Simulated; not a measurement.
**Sr: a form to analyse**

```
CELL_PARAMETERS angstrom
      0.00000     4.82495     4.82495
      4.82495     0.00000     4.82495
      4.82495     4.82495     0.00000
ATOMIC_POSITIONS crystal
  Sr 0.50000 0.50000 0.50000
  Sr 0.75000 0.75000 0.75000
```

Compute the reciprocal basis b1, b2, b3 (a_i·b_j = 2π δ_ij).

rows in 1/Å:
```
-0.6511   0.6511   0.6511
 0.6511  -0.6511   0.6511
 0.6511   0.6511  -0.6511
```

Zone volume 1.104 Å⁻³.

How many irreducible k-points remain of a Γ-centred 8×8×8 mesh, with time reversal?

29 of 512.

Cell and atoms are relaxed ones (PBE, not spin-polarised, no dispersion term). This is a model phase: the elements were set into a structure type, and it need not exist. By spglib and pymatgen, symprec 0.01 Å.
